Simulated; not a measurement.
**TaS2, first-principles data**

TaS₂:
```cif
data_S2Ta
_chemical_formula_sum 'Ta1 S2'
_space_group_name_H-M_alt 'P 1'
_space_group_IT_number 1
_cell_length_a 6.25534
_cell_length_b 6.25534
_cell_length_c 6.25534
_cell_angle_alpha 30.587
_cell_angle_beta 30.587
_cell_angle_gamma 30.587
loop_
_space_group_symop_operation_xyz
  'x, y, z'
loop_
_atom_site_label
_atom_site_type_symbol
_atom_site_fract_x
_atom_site_fract_y
_atom_site_fract_z
_atom_site_occupancy
Ta1 Ta 0.16666 0.16666 0.16666 1
S1 S 0.58785 0.58785 0.58785 1
S2 S 0.41249 0.41249 0.41249 1
```

Space group R3m (No. 160); conventional cell a = b = 3.2999 Å, c = 17.8744 Å, α = β = 90.00°, γ = 120.00°.

Method: PBE+D3(BJ) (plane waves, PAW). Structure relaxed to zero pressure with the same functional. Other levels are named where they apply.

**Cell and energy**

```
Property                                                       Value
-----------------------------------------------------  -------------
Volume per atom                                             18.73 Å³
Density                                                   7.24 g/cm³
Formation energy from the elements (no fitted shifts)  -1.10 eV/atom
```

**Electronic structure**

```
Quantity                                                                    Result
------------------------------------  --------------------------------------------
Electronic character                                             metallic (no gap)
Density of states at the Fermi level  0.80 states/eV per atom (mean over ±0.08 eV)
Gap with spin–orbit coupling                                       none (metallic)
```

**Mechanics**

```
Property                               Value
----------------------------------  --------
Bulk modulus (Birch–Murnaghan fit)  433 kbar
Pressure derivative B′                  10.1
```

**Phonons**

```
Quantity                                        Value
-----------------------------  ----------------------
Highest zone-centre frequency                397 cm⁻¹
Zone-centre stability          no imaginary mode at Γ
```

**Charges**

```
Property                     Value
-------------  -------------------
Bader charges  Ta +1.75, S -0.87 e
```

The first step of the workflow began from a Materials Project structure, measured or hypothetical; the Crystallography Open Database copy checked does not list it. It is not the phase usual at ambient conditions (space group No. 164). Symmetry was held in the PBE+D3(BJ) relaxation. The run is not spin-polarised. With an odd number of electrons in the cell and no spin polarisation, the count alone makes it a metal. As this level gives no gap, phonon frequencies hold no LO–TO term and depend on the k-mesh and smearing (Fermi–Dirac, 0.1 eV here). The references are the lowest solids computed at this level, not always the standard phases. Scalar-relativistic: spin–orbit coupling is off unless named, which matters more the heavier the elements.

Potentials: the later of the program's two PAW sets.
